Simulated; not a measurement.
In PBE in a plane-wave PAW code, Sb$_{2}$Os in the orthorhombic phase (Pnnm; Os on 2a, Sb on 4g) relaxes to a = 6.014 Å, b = 6.764 Å, c = 3.254 Å. Os has 6 nearest neighbours from 2.66 Å (octahedral). Against the elements it lies at 0.010 eV/atom, with no fitted shifts.

It is gapped at this level: 0.35 eV (indirect). The electron mass is 0.46, 0.65, 2.4 mₑ (principal values).

The bulk modulus is 125 GPa.

The measured cell (COD 4340967, doi:10.1021/ic501733z; 298 K, pressure taken as ambient) has 21.24 Å³ per atom; the computed volume differs by 3.9 %, which includes thermal expansion and zero-point motion.

The workflow started from an entry of the Crystallography Open Database (COD, 298 K). Whether it is the stable phase at ambient conditions was not checked. The cell was relaxed with PBE under the symmetry of its start; whether a distortion lowers the energy is not shown. No spin polarisation was allowed. The references are the lowest solids computed at this level, not always the standard phases. Spin–orbit coupling is left out wherever it is not named.

Potentials: the later of the program's two PAW sets.
